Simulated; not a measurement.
NiMo$_{2}$B$_{2}$ (space group Immm)

```yaml
crystal:
  lattice:
    - [-1.58358, 2.26134, 3.52318]
    - [1.58358, -2.26134, 3.52318]
    - [1.58358, 2.26134, -3.52318]
  atoms:
    - { symbol: Ni, position: [0.00000, 0.00000, 0.00000] }
    - { symbol: B, position: [0.70344, 0.50000, 0.20344] }
    - { symbol: B, position: [0.29656, 0.50000, 0.79656] }
    - { symbol: Mo, position: [0.69968, 0.19968, 0.50000] }
    - { symbol: Mo, position: [0.30032, 0.80032, 0.50000] }
```

The slice is a (010) plane (indices of the conventional cell) through the point (0.297, 0.500, 0.797) (fractional), spanned by u = [011] and v = [110] in vectors of this cell: u (3.17 Å) and v (7.05 Å, at 90° to u). It covers one period; positions are fractions (u, v).

Method: PBEsol (plane waves to 420 eV, PAW, scalar-relativistic). k mesh 13×13×13. Near the nuclei the fields are pseudised (PAW); where an atom keeps semicore shells as valence, they peak there. NiMo2B2 is run without spin polarisation. NiMo2B2 was relaxed with its symmetry unable to fall.

Sketch the electron localisation function (ELF) on this plane as a map.


```
|x=@+::+@=|
|@@#:  :#@|
|%#- .. -#|
|==:.::.:=|
|:::....::|
|.:-.  .-:|
|::=++++=:|
|.:+@@@@+:|
| .*@**@*.|
|  *@::@* |
| .*@**@*.|
|.:+@@@@+:|
|::=++++=:|
|.:-.  .-:|
|:::....::|
|==:.::.:=|
|%#- .. -#|
|@@#:  :#@|
|x=@+::+@=|
|xx@#--#@x|
```
Scale: ten equal steps from 0.18 (start of ' ') to 0.67 (end of '@'), in the order ' .:-=+*#%@'. Values: electron localisation function (ELF). The map has 9 points along u (one character each, u = 0 at the left) and 20 along v (v = 0 in the bottom row). Points within 0.4 Å of a nucleus are blanked (x), as the pseudised field means little there.
